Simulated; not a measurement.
Unnamed-code input:

Unnamed-code input:
```yaml
crystal:
  lattice:
    - [2.5768039556, 1.4877184574, 9.3137129948]
    - [-2.5768039556, 1.4877184574, 9.3137129948]
    - [0.0, -2.9754369149, 9.3137129948]
  atoms:
    - { symbol: W, position: [0.0894670052, 0.0894670052, 0.5860763464] }
    - { symbol: W, position: [0.5860763464, 0.0894670052, 0.0894670052] }
    - { symbol: W, position: [0.0894670052, 0.5860763464, 0.0894670052] }
    - { symbol: W, position: [0.4139236536, 0.9105329948, 0.9105329948] }
    - { symbol: W, position: [0.9105329948, 0.9105329948, 0.4139236536] }
    - { symbol: W, position: [0.9105329948, 0.4139236536, 0.9105329948] }
    - { symbol: W, position: [0.1672960639, 0.1672960639, 0.1672960639] }
    - { symbol: W, position: [0.8327039361, 0.8327039361, 0.8327039361] }
    - { symbol: W, position: [0.0, 0.0, 0.0] }
    - { symbol: W, position: [0.4547849717, 0.4547849717, 0.4547849717] }
    - { symbol: W, position: [0.5452150283, 0.5452150283, 0.5452150283] }
    - { symbol: W, position: [0.34693986, 0.34693986, 0.34693986] }
    - { symbol: W, position: [0.65306014, 0.65306014, 0.65306014] }
kpoints:
  mp_grid: { grid: [9, 9, 9] }
  band_path:
    path:
      - [[0.0, 0.0, 0.0], [0.5, 0.5, 0.5], [0.8163233244, 0.1836766756, 0.5]]  # Γ-T-H_2
      - [[0.5, -0.1836766756, 0.1836766756], [0.5, 0.0, 0.0], [0.0, 0.0, 0.0], [0.3418383378, -0.3418383378, 0.0]]  # H_0-L-Γ-S_0
      - [[0.6581616622, 0.0, 0.3418383378], [0.5, 0.0, 0.5], [0.0, 0.0, 0.0]]  # S_2-F-Γ
    npoints: 9
hamiltonian:
  xc: r2scan
  pseudopotentials: { paw: { folder: ./paw }, kind: paw }
scf:
  n_extra_bands: 26
  convergence: { dr2_threshold: 0.0000000001 }
  occupations: { method: gaussian, width: 0.1 }
checkpoint: { write: metal.run }
output:
  forces: true
  stress: true
  eigenvalues: true
  cutoff_correction: 700 eV
  dos:
    e_range: [-15.0, 12.0]
    de: 0.05
    nscf_kmesh: { grid: [14, 14, 14] }
    projected: { site_lists: { cell: [W] } }
```

Output (shortened):

```
basis.fft_grid_basis auto: the FFT boxes are laid along the combinations [[1, 0, -1], [0, 1, -1], [0, 0, 1]] of the cell's own vectors, 5.154, 5.154 and 9.777 …
Pseudopotentials: kind: paw
Pseudopotential: W, paw, valence charge 14
Functional definition: r2SCAN
Crystal: 13 atoms, lattice volume = 214.228 Å³
Basis set: ecut = 500 eV, 5451 PW (Γ), FFT grids on a1−a3, a2−a3, a3, exchange–correlation on 160×160×288 points (64 copies of the dense FFT grid, shifted against one another)
Bands: 117, of which v1, the nominal top of the filled ones, is band 91 counted from 1 (90 counted from 0)
Symmetry: 12 space group operations
Space group: R-3m (ITA 166), of the structure as read, at distance tolerance 6.0e-5 Å
k-points: 85 of 729
PAW frozen core: W, regenerated for the run's functional
Initial density: superposition of atomic densities (chi_scale 0.1, normalization cell)
Initial wavefunctions: pseudopotential atomic-orbital guess
Eigensolver: davidson
Functional: x = r2scan, c = r2scan; τ floored in thin density (d = 2e-4 eV/Å³)
SCF iter   1: F=—  HF=-135174.913875 eV  |F-HF|=—  |Δ(HF+E_count)|=         —  Δρ=7.07e-2  dr2=2.14e1  dr2_τ=1.11e0  ethr=3.10e-3  ⟨swp⟩=5.0  Hψ=36715  notcnv=0  defer=22
all-band conjugate gradients solve this SCF's bands
preconditioner: auto → Kerker (q_TF=auto, 2.655 Å⁻¹)
SCF iter   2: F=—  HF=-135172.241208 eV  |F-HF|=—  |Δ(HF+E_count)|=    2.67e0  Δρ=3.59e-2  dr2=2.63e0  dr2_τ=6.38e-1  ethr=3.10e-3  ⟨swp⟩=2.3  Hψ=15210  notcnv=0  defer=1459
SCF iter   3: F=—  HF=-135172.180861 eV  |F-HF|=—  |Δ(HF+E_count)|=   6.03e-2  Δρ=1.68e-2  dr2=7.38e-1  dr2_τ=1.07e-1  ethr=1.45e-3  ⟨swp⟩=3.0  Hψ=15846  notcnv=0  defer=1459
SCF iter   4: F=—  HF=-135172.148875 eV  |F-HF|=—  |Δ(HF+E_count)|=   3.20e-2  Δρ=4.33e-3  dr2=1.52e-1  dr2_τ=1.60e-2  ethr=4.05e-4  ⟨swp⟩=2.1  Hψ=12432  notcnv=0  defer=1459
SCF iter   5: F=—  HF=-135172.146756 eV  |F-HF|=—  |Δ(HF+E_count)|=   2.12e-3  Δρ=1.37e-3  dr2=3.26e-3  dr2_τ=4.77e-4  ethr=8.37e-5  ⟨swp⟩=1.5  Hψ=9833  notcnv=0  defer=1458
SCF iter   6: F=—  HF=-135172.147744 eV  |F-HF|=—  |Δ(HF+E_count)|=   9.88e-4  Δρ=4.18e-4  dr2=9.35e-4  dr2_τ=1.05e-4  ethr=1.79e-6  ⟨swp⟩=2.0  Hψ=12013  notcnv=0  defer=1454
SCF iter   7: F=—  HF=-135172.147702 eV  |F-HF|=—  |Δ(HF+E_count)|=   4.21e-5  Δρ=1.23e-4  dr2=9.12e-5  dr2_τ=8.36e-6  ethr=5.14e-7  ⟨swp⟩=2.0  Hψ=11106  notcnv=0  defer=1454
SCF iter   8: F=—  HF=-135172.147703 eV  |F-HF|=—  |Δ(HF+E_count)|=   7.06e-7  Δρ=4.99e-5  dr2=1.83e-5  dr2_τ=1.09e-6  ethr=5.01e-8  ⟨swp⟩=2.0  Hψ=11656  notcnv=0  defer=1454
SCF iter  13: F=-135172.147950 eV  HF=-135172.147950 eV  |F-HF|=2.91e-11  |Δ(HF+E_count)|=  8.73e-11  Δρ=5.45e-8  dr2=1.19e-11  dr2_τ=1.08e-12  ethr=1.00e-12  ⟨swp⟩=10.0  Hψ=41316  notcnv=0
SCF 1 converged in 13 iterations: F = -135172.147950 eV  dr2 = 1.19e-11
NSCF: frozen V_eff on 66 k-points
NSCF: frozen V_eff on 288 k-points
SCF converged after 13 iterations
Free energy (F): -135172.147950 eV
Harris-Foulkes:  -135172.147950 eV  (|F-HF|=2.91e-11)
Internal energy: -135172.077965 eV  (E = F + TS)
E sigma→0 (E₀):  -135172.112957 eV
Entropy (-TS):   -0.069985 eV (-5.383 meV/atom)
Estimated correction to a cutoff of 700 eV: -0.033533 eV
Fermi energy:    21.034837 eV
--- Per-component energies (eV) ---
  E_band       = -1455.960694
  E_kinetic    = 5483.786547
  E_local      = -7775.186226  (includes V_loc(G=0)·N_el)
  E_nonlocal   = -321.295736
  E_hartree    = 3238.451948
  E_xc         = -3250.674354
  E_vxc        = -3280.091138  (∫ρ·V_xc dr)
  E_paw        = -111901.690496  (= ΣΔE_a)
  E_vpaw       = -2211.602493  (= ΣTr[D̂ρ^β])
  E_aug_tail   = 0.000824  (compensation charges beyond the density's cutoff)
  E_vtau       = 171.523586  (kinetic-family band-sum trace: ∫τ·v_τ [+ j·A + Jᵃ·Aᵃ] dr)
  E_ewald      = -20637.824473
  E_core_change = -7.645999  (= ΣΔE_core)
  E_smearing   = -0.069985  (= −TS)
  E_closure    =  0.000000  (closes the sum)
  Σ components = -135172.147950   (vs F -135172.147950, Δ=0.00e0)
  [band-id]    e_kinetic+e_local+e_nonlocal+2·e_hartree+e_vxc+e_vpaw+e_augmentation_tail+e_vtau = -1455.960740   (vs E_band -1455.960694, Δ=-4.66e-5)
--- Forces (eV/Å), atoms counted from 1 ---
  atom   1  W      0.00000000    -0.00011399    -0.00015374
  atom   2  W      0.00009872     0.00005700    -0.00015374
  atom   3  W     -0.00009872     0.00005700    -0.00015374
  atom   4  W     -0.00009872    -0.00005700     0.00015374
  atom   5  W      0.00000000     0.00011399     0.00015374
  atom   6  W      0.00009872    -0.00005700     0.00015374
  atom   7  W      0.00000000     0.00000000     0.00035093
  atom   8  W      0.00000000     0.00000000    -0.00035093
  atom   9  W      0.00000000     0.00000000     0.00000000
  atom  10  W      0.00000000     0.00000000     0.00059390
  atom  11  W      0.00000000     0.00000000    -0.00059390
  atom  12  W      0.00000000     0.00000000     0.00094756
  atom  13  W      0.00000000     0.00000000    -0.00094756
  max |Σ_I F_I| component: 9.75e-18 eV/Å
--- Stress (GPa, compression-positive) ---
       -0.008651       0.000000       0.000000
        0.000000      -0.008651       0.000000
        0.000000       0.000000      -0.004564
  P = ⅓ Tr σ = -0.0073 GPa (-0.073 kbar)
  The stress holds the Pulay correction. Without it, at fixed plane waves, as pw.x and ABINIT print it: P = -0.0509 GPa
  The stress includes an estimate of the error left by incomplete SCF convergence (largest component 0.0000 GPa).
--- Band table (eV; the first three rows and the last of 85) ---
  k-point 0: bands = ["-55.2086", "-55.1860", "-55.0455", "-55.0099", "-54.6243", "-54.5791", "-54.5574", "-54.4954", "-54.4098", "-54.3500", "-54.3500", "-54.3500", "-54.3500", "-19.5513", "-19.4880", "-18.9470", "-18.8659", "-18.8659", "-18.8493", "-18.8493", "-18.7313", "-18.7093", "-18.7093", "-18.6508", "-18.6508", "-18.6395", "-18.6240", "-18.6240", "-18.4977", "-18.4135", "-18.3685", "-18.3685", "-18.3092", "-18.2234", "-18.2133", "-18.2133", "-18.0353", "-18.0353", "-17.9623", "-17.9623", "-17.8993", "-17.8993", "-17.7075", "-17.7075", "-17.6379", "-17.5273", "-17.5232", "-17.5231", "-17.2526", "-17.2526", "-17.2369", "-17.2369", "11.3783", "13.3537", "14.1675", "14.2164", "15.0267", "15.6258", "15.7047", "15.7833", "15.7833", "15.8158", "15.8158", "16.2039", "17.1801", "17.1801", "17.2637", "17.2637", "17.8936", "17.8936", "17.9000", "18.2898", "18.2898", "18.5831", "18.5831", "18.7971", "18.8447", "18.8447", "19.0249", "19.0249", "19.7336", "19.7714", "19.7714", "19.8282", "19.8282", "20.2426", "20.7191", "20.8310", "20.8310", "21.0612", "21.0612", "21.3908", "21.4818", "21.4818", "21.8996", "21.8996", "21.9777", "22.2249", "22.2249", "22.9070", "23.6121", "23.8022", "23.8022", "23.8146", "23.8146", "23.8179", "24.8150", "24.8150", "24.9305", "24.9305", "25.2476", "25.2476", "25.3839", "25.3839", "25.8313", "26.0115", "26.0115"]
  k-point 1: bands = ["-55.2080", "-55.1865", "-55.0445", "-55.0109", "-54.6213", "-54.5741", "-54.5549", "-54.4954", "-54.4115", "-54.3556", "-54.3537", "-54.3500", "-54.3500", "-19.5099", "-19.4441", "-18.9396", "-18.8675", "-18.8632", "-18.8336", "-18.8237", "-18.7263", "-18.7138", "-18.7110", "-18.6514", "-18.6474", "-18.6392", "-18.5984", "-18.5979", "-18.5040", "-18.4207", "-18.3759", "-18.3642", "-18.3195", "-18.2344", "-18.2139", "-18.1926", "-18.0374", "-18.0372", "-17.9751", "-17.9611", "-17.9073", "-17.8964", "-17.7089", "-17.7064", "-17.6381", "-17.5473", "-17.5466", "-17.5268", "-17.3042", "-17.2993", "-17.2656", "-17.2495", "11.5404", "13.4878", "14.2935", "14.3395", "15.1243", "15.5155", "15.7046", "15.8494", "15.8677", "15.9366", "15.9819", "16.1890", "16.9817", "17.2347", "17.2448", "17.3265", "17.8512", "17.9007", "18.0511", "18.2388", "18.3495", "18.5245", "18.6290", "18.6794", "18.8093", "18.9144", "18.9923", "19.0401", "19.4261", "19.6753", "19.7109", "19.7816", "19.9001", "20.2462", "20.6187", "20.6861", "20.9302", "21.0331", "21.0337", "21.2768", "21.3380", "21.3963", "21.8054", "22.0294", "22.0502", "22.2184", "22.2487", "22.8097", "23.5582", "23.7419", "23.7545", "23.7987", "23.8464", "24.0200", "24.6330", "24.7245", "24.9124", "25.0413", "25.1340", "25.1917", "25.2696", "25.4790", "25.4827", "26.0213", "26.0802"]
  k-point 2: bands = ["-55.2061", "-55.1882", "-55.0417", "-55.0135", "-54.6142", "-54.5605", "-54.5464", "-54.4951", "-54.4175", "-54.3712", "-54.3628", "-54.3500", "-54.3500", "-19.3966", "-19.3256", "-18.9183", "-18.8624", "-18.8480", "-18.8140", "-18.7817", "-18.7190", "-18.6978", "-18.6883", "-18.6548", "-18.6178", "-18.5998", "-18.5767", "-18.5528", "-18.5067", "-18.4416", "-18.4002", "-18.3541", "-18.3300", "-18.2322", "-18.2155", "-18.1903", "-18.0400", "-18.0265", "-18.0068", "-17.9616", "-17.9249", "-17.8898", "-17.7195", "-17.7043", "-17.6595", "-17.6209", "-17.6169", "-17.5349", "-17.4749", "-17.4175", "-17.2934", "-17.2765", "12.0068", "13.8437", "14.6267", "14.6765", "15.3119", "15.4675", "15.7014", "15.9585", "16.0796", "16.0803", "16.2793", "16.3236", "16.6345", "17.3199", "17.3978", "17.5510", "17.8484", "17.9527", "18.0511", "18.1416", "18.3352", "18.4270", "18.5037", "18.7086", "18.7349", "18.7668", "18.8687", "19.0166", "19.0421", "19.5479", "19.6356", "19.6809", "19.8417", "20.2290", "20.2410", "20.5915", "20.7290", "20.9705", "21.0488", "21.1897", "21.3049", "21.4084", "21.5032", "21.8908", "22.0299", "22.2027", "22.4743", "22.8000", "23.3440", "23.5056", "23.8114", "23.8801", "23.9082", "24.3172", "24.3982", "24.5140", "24.5330", "24.7334", "24.9268", "25.0810", "25.1752", "25.4411", "25.5876", "25.6594", "25.8924"]
  k-point 84: bands = ["-55.2080", "-55.1865", "-55.0445", "-55.0109", "-54.6173", "-54.5905", "-54.5346", "-54.5040", "-54.4108", "-54.3556", "-54.3537", "-54.3500", "-54.3500", "-19.5504", "-19.3905", "-18.8770", "-18.8737", "-18.8519", "-18.8169", "-18.8077", "-18.7903", "-18.7254", "-18.7175", "-18.6677", "-18.6623", "-18.6467", "-18.5894", "-18.5841", "-18.5799", "-18.4747", "-18.3840", "-18.3630", "-18.3446", "-18.1984", "-18.1913", "-18.0499", "-18.0401", "-18.0230", "-17.9768", "-17.9661", "-17.9225", "-17.9188", "-17.6943", "-17.6875", "-17.6223", "-17.6015", "-17.5472", "-17.5467", "-17.3043", "-17.2961", "-17.2647", "-17.2505", "12.1207", "12.3134", "14.4157", "14.5129", "15.1886", "15.5287", "15.6443", "15.6698", "15.9068", "16.1218", "16.1786", "16.6723", "16.9770", "17.1458", "17.3893", "17.5175", "17.9122", "17.9444", "18.0856", "18.2902", "18.3102", "18.3865", "18.4910", "18.6246", "18.6282", "18.6840", "19.0803", "19.1635", "19.5527", "19.5861", "19.6941", "19.7365", "19.8510", "19.8747", "20.2668", "20.3890", "20.8845", "20.9459", "21.0501", "21.0640", "21.6200", "21.6411", "21.9051", "21.9476", "22.2502", "22.2749", "22.9438", "23.1810", "23.2398", "23.6653", "23.6690", "23.7945", "23.9567", "24.0976", "24.4693", "24.5058", "24.5390", "25.1867", "25.1954", "25.4412", "25.6102", "25.6282", "25.7336", "25.7403", "25.8772"]
  band table: 117 of 117 bands, residual norms ≤ 1.0e-3 eV
```

Cost: very roughly 20 core-minutes on shared cores.

The start of the workflow was typed in or built on a structure type; neither database checked (COD, Materials Project) lists it. It is not the phase usual at ambient conditions (space group No. 229). Symmetry was held in the r²SCAN relaxation; whether a distortion lowers the energy is not shown. The run is not spin-polarised. Axis ratios of metals converge slowly with the k-mesh, so a and c are less sure than the volume. Spin–orbit coupling is left out wherever it is not named.

Potentials: the earlier of the program's two PAW sets. The files were generated under PBE; for other functionals the program regenerates the frozen cores, and for LDA and PBEsol the local potential too.

The unnamed code is a plane-wave DFT program.
